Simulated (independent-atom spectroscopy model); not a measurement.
## X-ray reflectivity of Cu / InP

Calculated: specular X-ray reflectivity by Parratt recursion with Névot-Croce roughness and Henke factors; no beam divergence or background; θ is the grazing angle of incidence, not 2θ. Photon energy 8047.8 eV; layers from the top.

```tsv
layer	density (g/cm³)	thickness (nm)	roughness of its top (nm)
Cu	8.01	1.65	0.55
InP	4.81	substrate	0.35
```

```
θ (°)  log₁₀ R
  0.1    -0.01
 0.15    -0.02
  0.2    -0.04
 0.25    -0.07
  0.3    -0.28
 0.35    -0.85
  0.4    -1.18
 0.45    -1.42
  0.5    -1.62
 0.55    -1.79
  0.6    -1.93
 0.65    -2.07
  0.7    -2.19
 0.75    -2.30
  0.8    -2.41
 0.85    -2.52
  0.9    -2.62
 0.95    -2.71
    1    -2.81
 1.05    -2.91
  1.1    -3.00
 1.15    -3.09
  1.2    -3.19
 1.25    -3.28
  1.3    -3.38
 1.35    -3.47
  1.4    -3.57
 1.45    -3.67
  1.5    -3.77
 1.55    -3.87
  1.6    -3.97
 1.65    -4.08
  1.7    -4.19
 1.75    -4.30
  1.8    -4.41
 1.85    -4.53
  1.9    -4.66
 1.95    -4.78
    2    -4.92
 2.05    -5.06
  2.1    -5.20
 2.15    -5.36
  2.2    -5.52
 2.25    -5.69
  2.3    -5.88
 2.35    -6.09
  2.4    -6.31
 2.45    -6.55
  2.5    -6.82
 2.55    -7.08
  2.6    -7.28
 2.65    -7.33
  2.7    -7.25
 2.75    -7.14
  2.8    -7.04
 2.85    -6.97
  2.9    -6.91
 2.95    -6.87
    3    -6.85
 3.05    -6.84
```

The reflectivity stays below one half from 0.35° on. Away from its ends the grid shows 1 minimum deeper than 0.02 in log₁₀ R, and log₁₀ R is -6.8 at 3.05°.
